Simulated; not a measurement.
Ba:
```
Ba
1.0
    0.00000     3.47515     3.48060
    2.46683     0.00000     3.48060
    2.46683     3.47515     0.00000
Ba
1
Direct
  0.50000   0.50000   0.50000
```

Relaxed with PBE+D3(BJ). Special points in fractions of this cell's reciprocal vectors: Γ (0.000, 0.000, 0.000); Y (0.500, 0.000, 0.500); C0 (0.500, 0.250, 0.750); A0 (0.500, 0.750, 0.250); Z (0.500, 0.500, 0.000); B0 (0.997, 0.500, 0.497); D0 (0.003, 0.500, 0.503); T (0.000, 0.500, 0.500); G0 (0.003, 0.503, 0.500); H0 (0.997, 0.497, 0.500); L (0.500, 0.500, 0.500).

### Question
List the band energies nearest the Fermi level at these points for plane-wave PAW PBE+D3(BJ).

### Answer
In eV from the Fermi level; about four levels below and three above (degenerate sets whole), none deeper than 8.9 eV; points with the same levels are listed once.

```json
[
 {"k": "Γ", "below": "-2.76", "above": "1.89 1.90 1.92"},
 {"k": "Y", "below": "-0.91", "above": "0.68 1.42 3.38"},
 {"k": "C0", "below": "–", "above": "0.57 0.58 0.59"},
 {"k": "Z", "below": "-0.91", "above": "0.68 1.41 3.40"},
 {"k": "B0", "below": "-0.62 -0.61", "above": "4.22 4.24 4.25"},
 {"k": "L", "below": "-0.92", "above": "0.70 1.40 3.36"}
]
```

Space group I4/mmm (nearly bcc (W type)). The cell lies within 0.08 Å of space group Im-3m (bcc (W type)), so the lower symmetry may be a remainder of the relaxation. The cell was relaxed with PBE+D3(BJ) under the symmetry of its start. The pairwise dispersion correction was not fitted to metals. Point labels and valley counts follow the cell and symmetry of the run, lower than the named group. Scalar-relativistic: spin–orbit coupling is off unless named, which matters more the heavier the elements.

Potentials: the later of the program's two PAW sets.
